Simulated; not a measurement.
AlPd:
```
CELL_PARAMETERS angstrom
      4.86590     0.00000     0.00000
      0.00000     4.86590     0.00000
      0.00000     0.00000     4.86590
ATOMIC_POSITIONS crystal
  Al 0.84457 0.84457 0.84457
  Al 0.65543 0.15543 0.34457
  Al 0.34457 0.65543 0.15543
  Al 0.15543 0.34457 0.65543
  Pd 0.14788 0.14788 0.14788
  Pd 0.35212 0.85212 0.64788
  Pd 0.64788 0.35212 0.85212
  Pd 0.85212 0.64788 0.35212
```

Relaxed with r²SCAN. Special points in fractions of this cell's reciprocal vectors: Γ (0.000, 0.000, 0.000); X (0.000, 0.500, 0.000); M (0.500, 0.500, 0.000); R (0.500, 0.500, 0.500); X1 (0.500, 0.000, 0.000).

Problem. List the band energies nearest the Fermi level at these points for r²SCAN in a plane-wave PAW code.

Solution. In eV from the Fermi level; about four levels below and three above (degenerate sets whole), none deeper than 8.9 eV; points with the same levels are listed once.

| k | below | above |
|---|---|---|
| Γ | -1.62 -1.62 -1.62 -0.40 -0.40 -0.40 | 4.30 4.30 4.30 4.30 4.30 |
| X | -1.60 -1.60 -0.53 -0.53 | 1.35 1.35 2.33 2.33 |
| M | -2.62 -2.62 -2.45 -2.45 | 0.44 0.44 1.02 1.02 |
| R | -1.06 -1.06 -1.06 -1.06 | 7.27 7.27 7.27 7.27 |

Space group P2_13. The workflow started from a Materials Project entry (that database holds measured and hypothetical structures alike); the Crystallography Open Database copy checked does not list it. The structure is of the FeSi (B20) type, with Al and Pd ordered on separate sites. Its standing as an ambient phase is unchecked. Symmetry was held in the r²SCAN relaxation; its stability against distortions is not shown here. The run is not spin-polarised. Scalar-relativistic: spin–orbit coupling is off unless named, which matters more the heavier the elements.

Potentials: the earlier of the program's two PAW sets. The files were generated under PBE; for other functionals the program regenerates the frozen cores, and for LDA and PBEsol the local potential too.
